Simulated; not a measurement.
According to PBE (plane waves, PAW), Na2Se in the anti-fluorite structure (Fm-3m) relaxes to a = 6.848 Å. Na has 4 nearest neighbours from 2.97 Å (tetrahedral); Se has 8 nearest neighbours from 2.97 Å (cubic). Its formation energy from the elements is -1073 meV/atom, with no fitted shifts.

The Kohn–Sham gap is 2.01 eV (direct). The valence maximum lies at Γ and the conduction minimum at Γ.

The first step of the workflow began from a Materials Project structure, measured or hypothetical; the Crystallography Open Database files this formula in space group No. 225, but the cells were not matched. Whether it is the stable phase at ambient conditions was not checked. The cell was relaxed with PBE under the symmetry of its start; its stability against distortions is not shown here. The references are the lowest solids computed at this level, not always the standard phases. Spin–orbit coupling is left out wherever it is not named.

Potentials: the later of the program's two PAW sets.
